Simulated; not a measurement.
C8H4CoN6Ni in space group Pmmm (No. 47; Pearson symbol oP20), PBE+D3(BJ) (plane waves, PAW), all energies at zero smearing, with the estimated change up to a 700 eV cutoff added, with one set of potentials and settings (totals compare only within such a set). Cell of 20 atoms (1 Co, 1 Ni, 6 N, 8 C, 4 H): -15339.304 eV.

```tsv
element	reference phase	E (eV/atom)
Co	P6_3/mmc, 2 atoms in the cell, spin-polarised	-5126.5789
Ni	Fm-3m, 1 atoms in the cell, spin-polarised	-5840.1949
N	P4_2/mnm, 4 atoms in the cell	-384.0790
C	P6_3/mmc, 4 atoms in the cell	-251.0887
H	Cmce, 4 atoms in the cell	-15.9001
```

Formation energy per atom, worked out: (-15339.304 − 1×(-5126.5789) − 1×(-5840.1949) − 6×(-384.0790) − 8×(-251.0887) − 4×(-15.9001))/20 = 0.213 eV/atom (21 kJ per mol of atoms), at 0 K, without zero-point energy or fitted corrections.

The cell is a constructed one: a structure type filled with these elements; neither database checked (COD, Materials Project) lists it. Its standing as an ambient phase is unchecked. Symmetry was held in the PBE+D3(BJ) relaxation; its stability against distortions is not shown here. Magnetic state: ferromagnetic, the only order run, not a proven ground state. No Hubbard U is applied. The references are the lowest solids computed at this level, not always the standard phases (solids in place of the gases).

Potentials: the later of the program's two PAW sets.
